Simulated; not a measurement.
CoAs3:
```
CoAs3
1.0
   -4.13224     4.13224     4.13224
    4.13224    -4.13224     4.13224
    4.13224     4.13224    -4.13224
Co As
4 12
Cartesian
 -2.06612   2.06612   2.06612
  2.06612  -2.06612   2.06612
  2.06612   2.06612   2.06612
  2.06612   2.06612  -2.06612
  0.00000   1.25391   2.82102
  4.13224   2.87833   1.31122
  4.13224   2.87833  -1.31122
  0.00000   1.25391   5.44346
  2.82102   0.00000   1.25391
  1.31122   4.13224   2.87833
 -1.31122   4.13224   2.87833
  5.44346   0.00000   1.25391
  1.25391   2.82102   0.00000
  2.87833   1.31122   4.13224
  2.87833  -1.31122   4.13224
  1.25391   5.44346   0.00000
```

Relaxed with PBE.

Task: Which orbitals make up the states near the Fermi level at the PBE level (PAW)?

Result: Within 0.5 eV of the Fermi level: Co 3d 48 %, As 4p 34 %, As 4s 14 %. Projections are on Löwdin-orthogonalised atomic valence shells; empty p or d shells of many metals are not among them.

Task: Tabulate the density of states.

Result: States/eV per cell of 16 atoms, in 0.25 eV bins, energy from the Fermi level.

```tsv
E (eV)	total	As 4p	Co 3d	As 4s
-7.85	0.00	0.00	0.00	0.00
-7.60	0.00	0.00	0.00	0.00
-7.35	0.00	0.00	0.00	0.00
-7.10	0.00	0.00	0.00	0.00
-6.85	0.00	0.00	0.00	0.00
-6.60	0.68	0.60	0.02	0.01
-6.35	6.68	5.82	0.34	0.21
-6.10	4.83	4.02	0.37	0.24
-5.85	4.31	3.41	0.46	0.26
-5.60	4.00	3.10	0.45	0.25
-5.35	9.99	7.92	1.03	0.49
-5.10	11.41	8.66	1.48	0.60
-4.85	11.49	8.33	1.98	0.60
-4.60	7.30	5.39	1.38	0.27
-4.35	7.07	4.83	1.65	0.38
-4.10	7.76	5.06	2.02	0.44
-3.85	10.13	5.89	3.52	0.43
-3.60	10.66	5.80	4.19	0.43
-3.35	15.21	7.92	6.55	0.41
-3.10	20.33	10.12	9.16	0.53
-2.85	11.35	6.04	4.60	0.39
-2.60	12.08	6.26	5.06	0.44
-2.35	14.34	6.02	7.51	0.41
-2.10	23.31	7.18	14.91	0.57
-1.85	31.32	6.34	23.83	0.41
-1.60	21.17	6.25	14.01	0.37
-1.35	19.19	6.66	11.79	0.25
-1.10	16.80	7.80	8.34	0.19
-0.85	5.98	4.16	1.44	0.12
-0.60	0.44	0.31	0.08	0.03
-0.35	0.15	0.09	0.03	0.01
-0.10	0.02	0.01	0.01	0.00
0.15	2.88	0.82	1.53	0.42
0.40	8.41	3.01	3.95	1.17
0.65	11.90	5.48	4.46	1.53
0.90	9.27	4.66	3.14	1.10
1.15	6.66	3.75	1.93	0.68
1.40	6.72	4.28	1.51	0.57
1.65	9.21	6.00	1.97	0.71
1.90	7.74	5.42	1.27	0.53
2.15	9.44	6.75	1.47	0.60
2.40	7.85	5.71	1.16	0.37
2.65	8.87	6.64	1.17	0.39
2.90	7.35	5.58	0.91	0.29
3.15	6.63	5.11	0.66	0.25
3.40	12.10	9.74	0.86	0.36
3.65	10.90	8.95	0.74	0.28
3.90	8.76	7.12	0.64	0.32
4.15	7.17	5.69	0.57	0.25
4.40	6.17	4.27	0.42	0.24
4.65	6.31	3.86	0.36	0.19
```

Space group Im-3. The first step of the workflow began from a Materials Project structure, measured or hypothetical; the Crystallography Open Database files this formula in space group No. 204, but the cells were not matched. Its standing as an ambient phase is unchecked. The PBE relaxation kept the symmetry of its start; its stability against distortions is not shown here. No spin polarisation was allowed. Scalar-relativistic: spin–orbit coupling is off unless named, which matters more the heavier the elements.

Potentials: the later of the program's two PAW sets.
